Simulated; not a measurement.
A run. Input:

Input:
```yaml
crystal:
  lattice:
    - [0.0, 2.0353087844, 2.0353087844]
    - [2.0353087844, 0.0, 2.0353087844]
    - [2.0353087844, 2.0353087844, 0.0]
  atoms:
    - { symbol: Ni, position: [0.0, 0.0, 0.0] }
    - { symbol: C, position: [0.5, 0.5, 0.5] }
kpoints:
  mp_grid: { grid: [17, 17, 17] }
basis: { xc_grid: 2 }
hamiltonian:
  xc: pbe
  pseudopotentials: { paw: { folder: ./paw }, kind: paw }
scf:
  occupations: { method: gaussian, width: 0.05 }
relax:
  f_tol: 0.01
  max_steps: 60
  cell: { stress_tol: 0.03 }
output: { eigenvalues: true }
```

Output (shortened):

```
Pseudopotential: Ni, paw, valence charge 18
Pseudopotential: C, paw, valence charge 4
Functional definition: PBE
Crystal: 2 atoms, lattice volume = 16.862 Å³
Basis set: ecut = 420 eV, 331 PW (Γ), exchange–correlation on 40×40×40 points (8 copies of the dense FFT grid, shifted against one another)
Bands: 15, of which v1, the nominal top of the filled ones, is band 11 counted from 1 (10 counted from 0)
Symmetry: 48 space group operations
Space group: Fm-3m (ITA 225), of the structure as read, at distance tolerance 2.6e-5 Å
k-points: 165 of 4913
SCF iter   1: F=—  HF=-6088.567879 eV  |F-HF|=—  |Δ(HF+E_count)|=         —  Δρ=6.14e-2  dr2=2.32e-1  ethr=3.10e-3  ⟨swp⟩=3.2  Hψ=10526  notcnv=0
preconditioner: auto → none
SCF iter   2: F=—  HF=-6088.504260 eV  |F-HF|=—  |Δ(HF+E_count)|=   6.36e-2  Δρ=3.27e-2  dr2=5.42e-2  ethr=1.06e-3  ⟨swp⟩=2.0  Hψ=4414  notcnv=0  defer=24
SCF iter   3: F=—  HF=-6088.492611 eV  |F-HF|=—  |Δ(HF+E_count)|=   1.16e-2  Δρ=5.30e-3  dr2=2.94e-3  ethr=2.47e-4  ⟨swp⟩=2.0  Hψ=3072  notcnv=0  defer=24
SCF iter   4: F=—  HF=-6088.492232 eV  |F-HF|=—  |Δ(HF+E_count)|=   3.79e-4  Δρ=2.69e-3  dr2=6.63e-4  ethr=1.34e-5  ⟨swp⟩=2.3  Hψ=4288  notcnv=0  defer=24
SCF iter   5: F=—  HF=-6088.492170 eV  |F-HF|=—  |Δ(HF+E_count)|=   6.16e-5  Δρ=5.59e-4  dr2=2.98e-5  ethr=3.01e-6  ⟨swp⟩=1.7  Hψ=3303  notcnv=0  defer=24
SCF iter   6: F=—  HF=-6088.492166 eV  |F-HF|=—  |Δ(HF+E_count)|=   4.43e-6  Δρ=6.77e-5  dr2=4.03e-7  ethr=1.36e-7  ⟨swp⟩=2.1  Hψ=3447  notcnv=0  defer=24
SCF iter   7: F=-6088.492166 eV  HF=-6088.492166 eV  |F-HF|=3.17e-10  |Δ(HF+E_count)|=   5.45e-8  Δρ=4.44e-6  dr2=9.53e-10  ethr=4.55e-10  ⟨swp⟩=5.5  Hψ=11300  notcnv=0
SCF 1 converged in 7 iterations: F = -6088.492166 eV  dr2 = 9.53e-10
relax step   1: F+E_penalty+E_count = -6088.49216582 eV  Δ(F+E_penalty+E_count) = +0.000e0 eV  max|allowed force component| = 0.0 eV/Å  Δτ_max = 0.0000 Å  P = -0.510 GPa  Ω = 16.862 Å³  (7 SCF iters, dr2 threshold 1.00e-7 eV, accepted)
Crystal: 2 atoms, lattice volume = 16.846 Å³
iter 1 solved again at ethr=1.19e-7 eV; its pass at ethr=3.10e-3 eV (dr2=2.62e-5 eV) is discarded
SCF iter   1: F=—  HF=-6088.492233 eV  |F-HF|=—  |Δ(HF+E_count)|=         —  Δρ=4.52e-4  dr2=2.65e-5  ethr=1.19e-7  ⟨swp⟩=1.8  Hψ=11768  notcnv=0
preconditioner: auto → none
SCF iter   2: F=—  HF=-6088.492230 eV  |F-HF|=—  |Δ(HF+E_count)|=   2.32e-6  Δρ=1.71e-4  dr2=4.39e-6  ethr=1.19e-7  ⟨swp⟩=1.0  Hψ=2475  notcnv=0
iter 3 did not close the SCF: its close was put off for the readings that it lacked (scf_convergence_deferred on its scf_iter line)
SCF iter   3: F=-6088.492230 eV  HF=-6088.492230 eV  |F-HF|=9.30e-8  |Δ(HF+E_count)|=   5.41e-7  Δρ=2.96e-5  dr2=9.23e-8  ethr=2.00e-8  ⟨swp⟩=1.0  Hψ=2498  notcnv=0
iter 4 did not close the SCF: its close was put off for the readings that it lacked (scf_convergence_deferred on its scf_iter line)
SCF iter   4: F=-6088.492230 eV  HF=-6088.492230 eV  |F-HF|=7.16e-10  |Δ(HF+E_count)|=   3.87e-9  Δρ=7.40e-6  dr2=2.12e-9  ethr=4.19e-10  ⟨swp⟩=2.5  Hψ=3326  notcnv=0
iter 5 did not close the SCF: its close was put off for the readings that it lacked (scf_convergence_deferred on its scf_iter line)
SCF iter   5: F=-6088.492230 eV  HF=-6088.492230 eV  |F-HF|=6.37e-12  |Δ(HF+E_count)|=  3.72e-10  Δρ=5.52e-7  dr2=1.07e-11  ethr=9.63e-12  ⟨swp⟩=2.3  Hψ=4294  notcnv=0
SCF iter   6: F=-6088.492230 eV  HF=-6088.492230 eV  |F-HF|=0.00e0  |Δ(HF+E_count)|=  9.09e-12  Δρ=9.54e-8  dr2=8.41e-13  ethr=1.00e-12  ⟨swp⟩=1.0  Hψ=5613  notcnv=0
SCF 2 converged in 6 iterations: F = -6088.492230 eV  dr2 = 8.41e-13
relax step   2: F+E_penalty+E_count = -6088.49222985 eV  Δ(F+E_penalty+E_count) = -6.403e-5 eV  max|allowed force component| = 0.0 eV/Å  Δτ_max = 0.0000 Å  P = -0.263 GPa  Ω = 16.846 Å³  energy of the carried Pulay correction = +2.513e-5 eV  (6 SCF iters, dr2 …
Crystal: 2 atoms, lattice volume = 16.829 Å³
iter 1 solved again at ethr=1.35e-7 eV; its pass at ethr=3.10e-3 eV (dr2=2.96e-5 eV) is discarded
SCF iter   1: F=—  HF=-6088.492274 eV  |F-HF|=—  |Δ(HF+E_count)|=         —  Δρ=4.80e-4  dr2=2.99e-5  ethr=1.35e-7  ⟨swp⟩=1.8  Hψ=11786  notcnv=0
preconditioner: auto → none
SCF iter   2: F=—  HF=-6088.492271 eV  |F-HF|=—  |Δ(HF+E_count)|=   2.66e-6  Δρ=1.82e-4  dr2=4.97e-6  ethr=1.35e-7  ⟨swp⟩=1.0  Hψ=2475  notcnv=0
iter 3 did not close the SCF: its close was put off for the readings that it lacked (scf_convergence_deferred on its scf_iter line)
SCF iter   3: F=-6088.492271 eV  HF=-6088.492271 eV  |F-HF|=1.01e-7  |Δ(HF+E_count)|=   6.20e-7  Δρ=3.08e-5  dr2=9.99e-8  ethr=2.26e-8  ⟨swp⟩=1.0  Hψ=2498  notcnv=0
iter 4 did not close the SCF: its close was put off for the readings that it lacked (scf_convergence_deferred on its scf_iter line)
SCF iter   4: F=-6088.492271 eV  HF=-6088.492271 eV  |F-HF|=8.38e-10  |Δ(HF+E_count)|=   4.15e-9  Δρ=7.84e-6  dr2=2.39e-9  ethr=4.54e-10  ⟨swp⟩=2.5  Hψ=3321  notcnv=0
iter 5 did not close the SCF: its close was put off for the readings that it lacked (scf_convergence_deferred on its scf_iter line)
SCF iter   5: F=-6088.492271 eV  HF=-6088.492271 eV  |F-HF|=8.19e-12  |Δ(HF+E_count)|=  4.46e-10  Δρ=6.03e-7  dr2=1.24e-11  ethr=1.09e-11  ⟨swp⟩=2.3  Hψ=4292  notcnv=0
SCF iter   6: F=-6088.492271 eV  HF=-6088.492271 eV  |F-HF|=9.09e-13  |Δ(HF+E_count)|=  1.27e-11  Δρ=9.91e-8  dr2=8.90e-13  ethr=1.00e-12  ⟨swp⟩=1.0  Hψ=5613  notcnv=0
SCF 3 converged in 6 iterations: F = -6088.492271 eV  dr2 = 8.90e-13
relax step   3: F+E_penalty+E_count = -6088.49227069 eV  Δ(F+E_penalty+E_count) = -4.085e-5 eV  max|allowed force component| = 0.0 eV/Å  Δτ_max = 0.0000 Å  P = +0.001 GPa  Ω = 16.829 Å³  energy of the carried Pulay correction = +5.191e-5 eV  (6 SCF iters, dr2 …
Crystal: 2 atoms, lattice volume = 16.829 Å³
iter 1 solved again at ethr=2.56e-9 eV; its pass at ethr=3.10e-3 eV (dr2=5.62e-7 eV) is discarded
SCF iter   1: F=—  HF=-6088.492205 eV  |F-HF|=—  |Δ(HF+E_count)|=         —  Δρ=7.97e-6  dr2=1.88e-9  ethr=2.56e-9  ⟨swp⟩=3.1  Hψ=18288  notcnv=0
preconditioner: auto → none
SCF iter   2: F=—  HF=-6088.492205 eV  |F-HF|=—  |Δ(HF+E_count)|=   2.55e-7  Δρ=5.12e-6  dr2=1.23e-9  ethr=8.55e-12  ⟨swp⟩=2.0  Hψ=4275  notcnv=0
SCF iter   3: F=—  HF=-6088.492205 eV  |F-HF|=—  |Δ(HF+E_count)|=   1.36e-9  Δρ=1.56e-6  dr2=2.00e-10  ethr=5.61e-12  ⟨swp⟩=2.4  Hψ=3811  notcnv=0
iter 4 did not close the SCF: its close was put off for the readings that it lacked (scf_convergence_deferred on its scf_iter line)
SCF iter   4: F=-6088.492205 eV  HF=-6088.492205 eV  |F-HF|=9.09e-13  |Δ(HF+E_count)|=  5.00e-11  Δρ=1.79e-7  dr2=1.31e-12  ethr=1.00e-12  ⟨swp⟩=2.3  Hψ=3689  notcnv=0
iter 5 did not close the SCF: its close was put off for the readings that it lacked (scf_convergence_deferred on its scf_iter line)
SCF iter   5: F=-6088.492205 eV  HF=-6088.492205 eV  |F-HF|=1.82e-12  |Δ(HF+E_count)|=  9.09e-13  Δρ=2.17e-8  dr2=2.27e-14  ethr=1.00e-12  ⟨swp⟩=1.0  Hψ=2475  notcnv=0
iter 6 did not close the SCF: its close was put off for the readings that it lacked (scf_convergence_deferred on its scf_iter line)
SCF iter   6: F=-6088.492205 eV  HF=-6088.492205 eV  |F-HF|=2.73e-12  |Δ(HF+E_count)|=  1.82e-12  Δρ=1.58e-9  dr2=1.31e-16  ethr=1.00e-12  ⟨swp⟩=1.0  Hψ=2475  notcnv=0
iter 7 did not close the SCF: its close was put off for the readings that it lacked (scf_convergence_deferred on its scf_iter line)
SCF iter   7: F=-6088.492205 eV  HF=-6088.492205 eV  |F-HF|=9.09e-13  |Δ(HF+E_count)|=  9.09e-13  Δρ=5.03e-10  dr2=1.95e-17  ethr=1.00e-12  ⟨swp⟩=1.0  Hψ=2475  notcnv=0
SCF iter   8: F=-6088.492205 eV  HF=-6088.492205 eV  |F-HF|=0.00e0  |Δ(HF+E_count)|=    0.00e0  Δρ=7.54e-11  dr2=5.49e-19  ethr=1.00e-12  ⟨swp⟩=1.8  Hψ=6197  notcnv=0
SCF 4 converged in 8 iterations: F = -6088.492205 eV  dr2 = 5.49e-19
relax step   4: F+E_penalty+E_count = -6088.49220529 eV  Δ(F+E_penalty+E_count) = +6.540e-5 eV  max|allowed force component| = 0.0 eV/Å  Δτ_max = 0.0000 Å  P = -0.001 GPa  Ω = 16.829 Å³  stress off target by 1.49e-3 GPa  SCF on the basis re-selected at this …
basis re-selected at this cell: Δ(F+E_penalty+E_count) = +6.540e-5 eV, ΔP = -0.002 GPa vs the last step
the relaxation is at rest under the 48 symmetry operations that the run kept from its start: a minimum is not shown …
SCF converged after 8 iterations
Stability not checked: this state was not tested for a lower state beside it, because too few of the mixer's solves of this state at the end of the SCF gave a …
Free energy (F): -6088.492205 eV
Harris-Foulkes:  -6088.492205 eV  (|F-HF|=0.00e0)
Internal energy: -6088.490497 eV  (E = F + TS)
E sigma→0 (E₀):  -6088.491351 eV
Entropy (-TS):   -0.001708 eV (-0.854 meV/atom)
Fermi energy:    16.554896 eV
--- Per-component energies (eV) ---
  E_band       = -297.873195
  E_kinetic    = 421.729086
  E_local      = -3110.319972  (includes V_loc(G=0)·N_el)
  E_nonlocal   = -95.351591
  E_hartree    = 1644.143805
  E_xc         = -159.518551
  E_vxc        = -203.210823  (∫ρ·V_xc dr)
  E_paw        = -1752.431424  (= ΣΔE_a)
  E_vpaw       = -599.008252  (= ΣTr[D̂ρ^β])
  E_aug_tail   = 0.000746  (compensation charges beyond the density's cutoff)
  E_ewald      = -3036.742597
  E_smearing   = -0.001708  (= −TS)
  E_closure    = 0.000000  (closes the sum)
  Σ components = -6088.492205   (vs F -6088.492205, Δ=0.00e0)
  [band-id]    e_kinetic+e_local+e_nonlocal+2·e_hartree+e_vxc+e_vpaw+e_augmentation_tail = -297.873195   (vs E_band -297.873195, Δ=5.10e-8)
--- Forces (eV/Å), atoms counted from 1 ---
  atom   1  Ni     0.00000000     0.00000000     0.00000000
  atom   2  C      0.00000000     0.00000000     0.00000000
  max |Σ_I F_I| component: 0.0 eV/Å
--- Stress (GPa, compression-positive) ---
       -0.001495       0.000000       0.000000
        0.000000      -0.001495       0.000000
        0.000000       0.000000      -0.001495
  P = ⅓ Tr σ = -0.0015 GPa (-0.015 kbar)
--- Band table (eV; the first three rows and the last of 165) ---
  k-point 0: bands = ["-87.7738", "-48.1477", "-48.1477", "-48.1477", "1.3021", "13.4265", "13.4265", "13.4265", "13.7236", "13.7236", "17.7481", "17.7481", "17.7481", "27.7006", "33.6265"]
  k-point 1: bands = ["-87.7737", "-48.1492", "-48.1479", "-48.1479", "1.3833", "13.3514", "13.4221", "13.4221", "13.6379", "13.6379", "17.5867", "17.8899", "17.8899", "27.8435", "32.6715"]
  k-point 2: bands = ["-87.7732", "-48.1536", "-48.1485", "-48.1485", "1.6251", "13.1110", "13.2265", "13.2265", "13.6133", "13.6133", "17.1706", "18.2606", "18.2606", "28.1729", "31.4841"]
  k-point 164: bands = ["-87.7679", "-48.1788", "-48.1762", "-48.1647", "5.8666", "10.7971", "11.0761", "11.6528", "14.6645", "15.0847", "15.2689", "16.3072", "16.8323", "28.0442", "30.1382"]
--- Relaxed structure (3 steps of the walk, 3 accepted, 1 SCFs on fresh bases) ---
  F+E_penalty+E_count = -6088.49220529 eV   max|allowed force component| = 0.0 eV/Å   (the final SCF, on the basis selected at the relaxed cell)
  cell:  # Å, volume = 16.8292 Å³
    - [0.0, 2.033967792293463, 2.033967792293463]
    - [2.033967792293463, 0.0, 2.033967792293463]
    - [2.033967792293463, 2.033967792293463, 0.0]
  atoms:
    - { symbol: Ni, position: [0.0, 0.0, 0.0] }
    - { symbol: C, position: [0.5, 0.5, 0.5] }
```

Cost: around 30 core-seconds (rough) on shared cores.

The start of the workflow was typed in or built on a structure type; neither database checked (COD, Materials Project) lists it. Whether it is the stable phase at ambient conditions was not checked. The cell was relaxed with PBE under the symmetry of its start; its stability against distortions is not shown here. The run is not spin-polarised. Its formation energy is positive at this level, so the cell may be metastable or incomplete.

Potentials: the earlier of the program's two PAW sets.

The program is a plane-wave DFT code.
